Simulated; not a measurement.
Pr:
```xyz
4
Lattice="3.2563 0.0000 0.0000 -1.6282 2.8201 0.0000 0.0000 0.0000 10.5962" Properties=species:S:1:pos:R:3 pbc="T T T"
Pr     0.0000     0.0000     0.0000
Pr     0.0000     0.0000     5.2981
Pr     0.0000     1.8801     2.6490
Pr     1.6282     0.9400     7.9471
```
Starting moments (μB, in the order of the atoms Pr Pr Pr Pr): 2.2 2.2 2.2 2.2.

Relaxed with PBE+D3(BJ). Special points in fractions of this cell's reciprocal vectors: Γ (0.000, 0.000, 0.000); M (0.500, 0.000, 0.000); K (0.333, 0.333, 0.000); A (0.000, 0.000, 0.500); L (0.500, 0.000, 0.500); H (0.333, 0.333, 0.500).

### Question
List the band energies nearest the Fermi level at these points for DFT-PBE+D3(BJ) with PAW potentials.

### Answer
In eV from the Fermi level; about four levels below and three above (degenerate sets whole), none deeper than 8.9 eV; points with the same levels are listed once.

```tsv
k	below	above
Γ ↑	-0.03 -0.01 -0.01 -0.01	0.13 0.13 0.14 0.14
M ↑	-0.09 -0.09 -0.06 -0.05	0.04 0.10 0.12 0.12
K ↑	-0.06 -0.06 -0.05 -0.04	0.06 0.24 0.24
A ↑	-0.05 -0.05 -0.05 -0.05	0.04 0.04 0.10 0.10 0.10 0.10
L ↑	-0.11 -0.11 -0.07 -0.07	0.05 0.05 0.06 0.06
H ↑	-0.20 -0.20 -0.14 -0.14	0.04 0.04 0.13 0.13
Γ ↓	-2.62 -1.84 -1.33 -1.24	0.43 0.48 0.72 0.72
M ↓	-1.36 -0.86 -0.22 -0.05	0.62 0.86 1.05
K ↓	-1.39 -1.39 -0.77 -0.53 -0.53	0.91 1.02 1.13 1.13
A ↓	-1.92 -1.92 -1.64 -1.64	0.34 0.34 0.64 0.64
L ↓	-1.58 -1.58 -1.23 -1.23	0.48 0.48 1.07 1.07
H ↓	-1.68 -1.68 -0.13 -0.13	0.22 0.22 0.68 0.68
```

Space group P6_3/mmc (dhcp (α-La type)). Symmetry was held in the PBE+D3(BJ) relaxation. The final state is ferromagnetic, the only order run, not a proven ground state. The volume lies over 15 % below that of the usual cell of this phase: another minimum, or an error of the functional. Caveat: open 4f shells can settle in a state that is not the lowest. No Hubbard U is applied. The pairwise dispersion correction was not fitted to metals. Scalar-relativistic: spin–orbit coupling is off unless named, which matters more the heavier the elements.

Potentials: the later of the program's two PAW sets.
